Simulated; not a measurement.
According to PBEsol (plane waves, PAW), Ba2HfO4 in the tetragonal phase (I4/mmm; Ba on 4e, Hf on 2a, O on 4c, O on 4e) relaxes to a = 4.147 Å, c = 13.334 Å. Hf has 6 nearest neighbours from 2.07 Å (octahedral). Its formation energy from the elements is -3.18 eV/atom, with no fitted shifts.

The Kohn–Sham gap is 3.36 eV (indirect). HSE06 on the same cell gives 4.88 eV. Gap from PBEsol with spin–orbit coupling: 3.35 eV. The electron mass is 0.47, 0.47, 0.71 mₑ (principal values).

An equation-of-state fit gives a bulk modulus of 1190 kbar. The relaxed-ion elastic constants in GPa are C11 = 245, C12 = 57.7, C13 = 70.0, C33 = 206, C44 = 45.0, C66 = 63.8. The elastic constants imply a Debye temperature near 375 K. Perturbation theory gives ε∞ = 4.43 (xx = yy), 4.56 (zz). Born charges are Ba +2.71, Hf +5.48, O -2.79 to -2.67 e.

The first step of the workflow began from a Materials Project structure, measured or hypothetical; the Crystallography Open Database copy checked does not list it. Whether it is the stable phase at ambient conditions was not checked. The cell was relaxed with PBEsol under the symmetry of its start; its stability against distortions is not shown here. The run is not spin-polarised. The references are the lowest solids computed at this level, not always the standard phases (solids in place of the gases). Scalar-relativistic: spin–orbit coupling is off unless named, which matters more the heavier the elements.

Potentials: the later of the program's two PAW sets.
